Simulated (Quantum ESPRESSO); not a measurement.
# Band energies of SnF₄

```
SnF4
1.0
   -2.06795     2.06795     4.04558
    2.06795    -2.06795     4.04558
    2.06795     2.06795    -4.04558
F Sn
4 1
Cartesian
  0.00000   0.00000   6.18847
  0.00000   0.00000   1.90269
  0.00000   2.06795   0.00000
  2.06795   0.00000   0.00000
  0.00000   0.00000   0.00000
```

norm-conserving PBEsol (Quantum ESPRESSO, 84 Ry, no spin-orbit coupling); path ΓXYSΓZS1NPY1Z,XP; energies in eV from the valence-band maximum.

| k (1/Å) | point | band 17 | band 18 | band 19 | band 20 | band 21 | band 22 | band 23 | band 24 |
|---|---|---|---|---|---|---|---|---|---|
| 0.00 | Γ | -1.15 | -1.09 | -1.09 | -0.22 | -0.22 | 3.08 | 11.37 | 12.14 |
| 0.64 |  | -1.46 | -1.14 | -0.64 | -0.40 | -0.23 | 5.23 | 9.69 | 10.49 |
| 1.07 | X | -1.22 | -1.04 | -0.51 | -0.29 | 0.00 | 7.20 | 8.38 | 8.90 |
| 1.07 | Y | -1.23 | -1.20 | -0.49 | -0.37 | -0.02 | 6.26 | 9.32 | 9.46 |
| 1.64 | S | -1.37 | -0.93 | -0.74 | -0.44 | -0.21 | 5.25 | 9.57 | 10.79 |
| 2.21 |  | -1.25 | -0.96 | -0.72 | -0.55 | -0.35 | 3.97 | 10.64 | 11.90 |
| 2.59 | Γ | -1.15 | -1.09 | -1.09 | -0.22 | -0.22 | 3.08 | 11.37 | 12.14 |
| 2.79 |  | -1.30 | -1.06 | -1.06 | -0.21 | -0.21 | 3.26 | 11.02 | 12.20 |
| 3.37 | Z | -1.66 | -0.92 | -0.92 | -0.15 | -0.15 | 4.11 | 10.14 | 12.41 |
| 3.93 | S1 | -1.37 | -0.93 | -0.74 | -0.44 | -0.21 | 5.25 | 9.57 | 10.79 |
| 4.15 |  | -1.32 | -0.85 | -0.69 | -0.53 | -0.30 | 5.46 | 9.14 | 11.17 |
| 4.37 | N | -1.32 | -0.73 | -0.67 | -0.57 | -0.41 | 5.52 | 8.97 | 11.46 |
| 4.67 |  | -1.37 | -0.83 | -0.77 | -0.35 | -0.25 | 5.84 | 8.87 | 10.86 |
| 5.13 | P | -1.20 | -0.98 | -0.98 | -0.10 | -0.10 | 7.20 | 8.64 | 8.64 |
| 5.61 | Y1 | -1.23 | -1.20 | -0.49 | -0.37 | -0.02 | 6.26 | 9.32 | 9.46 |
| 6.00 |  | -1.70 | -1.02 | -0.73 | -0.32 | -0.11 | 4.72 | 10.42 | 11.01 |
| 6.40 | Z | -1.66 | -0.92 | -0.92 | -0.15 | -0.15 | 4.11 | 10.14 | 12.41 |
| 6.40 | X | -1.22 | -1.04 | -0.51 | -0.29 | 0.00 | 7.20 | 8.38 | 8.90 |
| 6.79 | P | -1.20 | -0.98 | -0.98 | -0.10 | -0.10 | 7.20 | 8.64 | 8.64 |

The PBEsol gap is indirect, 3.08 eV, from X to Γ; the smallest direct gap is 3.30 eV.

Spin-orbit splittings are left out.

Geometry relaxed with PBE+D3(BJ).
